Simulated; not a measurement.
TaN (P-62m), relaxed with LDA (plane waves, PAW): a = 5.150 Å, b = 5.150 Å, c = 2.874 Å, α = 90.00°, β = 90.00°, γ = 120.00°.

* **ΔH_f (eV/atom)**: -1.51
* **B₀ by P(V) fit (GPa)**: 344
* **highest Γ mode, no LO–TO term (cm⁻¹)**: 719

**Question.** The same phase is relaxed and computed with PBEsol in the same code. What are the cell and these values now?

**Answer.** a = 5.1801 Å, b = 5.1801 Å, c = 2.8938 Å, α = 90.00°, β = 90.00°, γ = 120.00°.

- ΔH_f (eV/atom): -1.34
- B₀ by P(V) fit (GPa): 328
- highest Γ mode, no LO–TO term (cm⁻¹): 703

Not the usual ambient phase: TaN, P-62m (Ta on 1a, Ta on 2d, N on 3f). All cells were relaxed under the symmetry of their starts (and spin orders); stability against distortions was not tested throughout. Rows with no word on spin ran without spin polarisation. Spin–orbit coupling is left out wherever it is not named.

Potentials: the earlier of the program's two PAW sets. The files were generated under PBE; for other functionals the program regenerates the frozen cores, and for LDA and PBEsol the local potential too.

The program is a plane-wave DFT code.

Formation energies count from the lowest solids of the elements computed at the same level, not from gases.
